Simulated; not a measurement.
RuS₂:
```
CELL_PARAMETERS angstrom
      5.54976     0.00000     0.00000
      0.00000     5.54976     0.00000
      0.00000     0.00000     5.54976
ATOMIC_POSITIONS crystal
  Ru 0.00000 0.00000 0.00000
  Ru 0.50000 0.00000 0.50000
  Ru 0.50000 0.50000 0.00000
  Ru 0.00000 0.50000 0.50000
  S  0.38614 0.38614 0.38614
  S  0.11386 0.61386 0.88614
  S  0.88614 0.11386 0.61386
  S  0.61386 0.88614 0.11386
  S  0.61386 0.61386 0.61386
  S  0.88614 0.38614 0.11386
  S  0.11386 0.88614 0.38614
  S  0.38614 0.11386 0.88614
```

Relaxed with the unnamed program at the LDA level (PAW). Indices refer to the conventional cell of Pa-3, a = b = c = 5.550 Å, α = β = γ = 90.00°.

Q: Simulate the powder diffraction pattern (Cu Kα, λ = 1.54184 Å; lines above 1 %) up to 2θ = 90°.

A: Simulated powder pattern, Cu Kα, λ = 1.54184 Å (kinematic, ideal powder, no thermal factors, no anomalous dispersion; the 30 strongest lines at most, above 1 %, up to 2θ = 90°):

| 2θ (°) | d (Å) | I/Imax (%) | hkl |
|---|---|---|---|
| 27.84 | 3.204 | 85 | (111) |
| 32.26 | 2.775 | 100 | (200) |
| 36.19 | 2.482 | 21 | (210) |
| 39.79 | 2.266 | 17 | (211) |
| 46.27 | 1.962 | 61 | (220) |
| 54.87 | 1.673 | 99 | (311) |
| 57.53 | 1.602 | 20 | (222) |
| 60.11 | 1.539 | 6.6 | (302) |
| 62.63 | 1.483 | 8.8 | (321)+(312) |
| 67.51 | 1.387 | 1.6 | (400) |
| 74.53 | 1.273 | 21 | (331) |
| 76.81 | 1.241 | 21 | (420)+(402) |
| 79.07 | 1.211 | 3.4 | (421)+(412) |
| 81.32 | 1.183 | 1.7 | (332) |
| 85.77 | 1.133 | 19 | (422) |

Symmetry was held in the LDA relaxation. The run is not spin-polarised.

Potentials: the later of the program's two PAW sets.
